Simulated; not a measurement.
The cell whose phonons are given is a generated cell of Pt: the first start was made by placing the elements on the sites of a structure type, and the end was not matched to a known phase here, so it may be hypothetical. Known forms of Pt include space group No. 225.

Phonons of a relaxed structure of Pt by density-functional perturbation theory (low response-accuracy setting, no LO–TO term) at Γ and zone-boundary points with q components 0 or ½ of the primitive reciprocal vectors. Computed with PBE (plane waves to 420 eV, PAW, scalar-relativistic). Γ-centred k-mesh 20×20×18, Fermi–Dirac smearing 0.05 eV. The values are rounded to 5 cm⁻¹; in metals and narrow-gap cells they move by 10 % and more with mesh and smearing.

```
Pt
1.0
    2.69042     0.00000     0.00000
   -1.34521     2.32997     0.00000
    0.00000     0.00000     2.68846
Pt
1
Cartesian
  0.00000   0.00000   0.00000
```

Space group P6/mmm (No. 191), AFLOW prototype A_hP1_191_a (A_f, as in Sn).

| q | wavenumbers (cm⁻¹; i marks imaginary) |
|---|---|
| Γ | 0 (×3) |
| M (½, 0, 0) | 55, 110, 190 |
| A (0, 0, ½) | 30i (×2), 165 |
| L (½, 0, ½) | 100, 145, 175 |

What do these wavenumbers say about the structure?

Weak imaginary modes at A (0, 0, ½) (30i cm⁻¹); so soft a mode may come from the choice of k-mesh and smearing, and alone doesn't prove an instability.

The atoms are displaced along the most unstable mode at A (0, 0, ½) (one member of a degenerate set) (largest move 0.15 Å) and cell and atoms are relaxed. What results?

The pattern moves Pt by 1.00 (largest amplitude of each element, relative to the largest of all) and lowers the symmetry to Cmcm (No. 63) in a cell of 2 atoms. On relaxation the parent structure is recovered, P6/mmm (No. 191); volume 0.0 %.

The runs were made without spin polarisation.
